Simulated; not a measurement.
Task: Monolayer MnGe2P4 (MA2Z4 (octahedral core, outer Z over the far inner Z)-type, P-3m1 in the vacuum cell, 7 atoms) is relaxed with PBE in a plane-wave PAW code. What in-plane lattice and thickness result?

Result: a = 3.611 Å; 9.12 Å between the outermost nuclei.

Electronic character: metallic. Work function: 5.17 eV. Magnetic order: ferromagnetic. Net moment: 0.36 μB per atom.

The layer was typed in or built on a layer type; whether it exists free-standing was not checked. The PBE relaxation kept the symmetry of its start; its stability against distortions is not shown here. Spin order of the final state: ferromagnetic, chosen from 3 collinear starts compared on coarse meshes (ties went to the first, and starts can fall back to one state), not a proven ground state.

Potentials: the later of the program's two PAW sets.
